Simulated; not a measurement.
Ga:
```
Ga
1.0
    2.73262     0.00000     0.00000
    0.00000     3.34559     0.00000
   -1.35576     0.00000     3.97000
Ga
2
Cartesian
  0.68108   2.50919   0.92410
  0.69577   0.83640   3.04590
```

Relaxed with r²SCAN.

**Question.** Map the electron localisation function on the plane through (0.365, 0.750, 0.233) spanned by u = [1, 0, 0] and v = [0, 1, 0] in lattice vectors, from the unnamed program at the r²SCAN level (PAW).

**Answer.** x is the fraction of u, y of v (the angle between them is 90°; rows are the nearest grid lines); atoms in the plane: Ga at (0.00, 0.00).
```
|91013457875431019|
|00013457775431000|
|00134457775443100|
|22344456665444322|
|44444555555544444|
|44444444444444444|
|44444332223344444|
|44333221112233344|
|33222111111122233|
|33222111111122233|
|44333221112233344|
|44444332223344444|
|44444444444444444|
|44444555555544444|
|22344456665444322|
|00134457775443100|
|00013457775431000|
|91013457875431019|
```
Scale: ten equal steps from 0.007 (start of '0') to 0.612 (end of '9'), in the order '0123456789'; x runs from 0.000 to 1.00, y from 0.000 (bottom) to 1.00 (top).

The density is the valence pseudo-density with augmentation charge, so density and ELF within about 1 Å of a nucleus are not all-electron values.

Space group P2_1/m. The first step of the workflow began from a Materials Project structure, measured or hypothetical; the Crystallography Open Database files this formula in space group No. 63, but the cells were not matched. It is not the phase usual at ambient conditions (space group No. 64). The cell lies within 0.08 Å of space group Cmcm, so the lower symmetry may be a remainder of the relaxation. Symmetry was held in the r²SCAN relaxation; of distortions, only those at the zone centre were tested.

Potentials: the later of the program's two PAW sets.
